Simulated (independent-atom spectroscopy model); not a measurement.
Cr₃Ga: neutron scattering length density

Material: Cr₃Ga, density 7.446 g/cm³ (from a cell in the Crystallography Open Database). Calculated from tabulated bound coherent scattering lengths (real part) and cross sections, with absorption scaled as 1/v; nuclear scattering only.

Input settings:

```yaml
task: "neutron"
elements: ["Cr", "Ga"]
counts: [3, 1]
density: 7.446   # g/cm^3
wavelength: 4.0   # A
hydrogen: "none present"
```

Wavelength 4 Å.

* Scattering length density: 3.61 × 10⁻⁶ Å⁻²
* Critical q: 0.0135 Å⁻¹
* Absorption coefficient: 0.526 cm⁻¹
* Incoherent coefficient: 0.112 cm⁻¹
* N × coherent cross section (no crystal structure): 0.232 cm⁻¹
* 1/e length, absorption and incoherent: 15.7 mm
* X-ray scattering length density at Cu Kα (rₑNΣf₁, Henke): 56.7 × 10⁻⁶ Å⁻²
